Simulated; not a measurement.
Problem. NiSb in space group P6_3/mmc (No. 194; Ni on 4f, Sb on 2a, Sb on 2d) is relaxed with PBEsol in a plane-wave PAW code. What lattice parameters of the conventional cell result?

Solution. a = 3.908 Å, c = 10.343 Å.

Problem. Give the free coordinates with the occupied sites.

Solution. In one choice of origin and axes:

```
atom  site  symmetry       x       y       z
----  ----  --------  ------  ------  ------
Ni      4f       3m.  0.3333  0.6667  0.1267
Sb      2a      -3m.  0.0000  0.0000  0.0000
Sb      2d      -6m2  0.6667  0.3333  0.2500
```

Problem. Is it a metal or does it have a gap at this level?

Solution. No gap at this level.

The cell is a constructed one: a structure type filled with these elements; the Crystallography Open Database files this formula in space group No. 194, but the cells were not matched. Its standing as an ambient phase is unchecked. The PBEsol relaxation kept the symmetry of its start; its stability against distortions is not shown here. The workflow began spin-polarised and lost its moments. Scalar-relativistic: spin–orbit coupling is off unless named, which matters more the heavier the elements.

Potentials: the later of the program's two PAW sets.
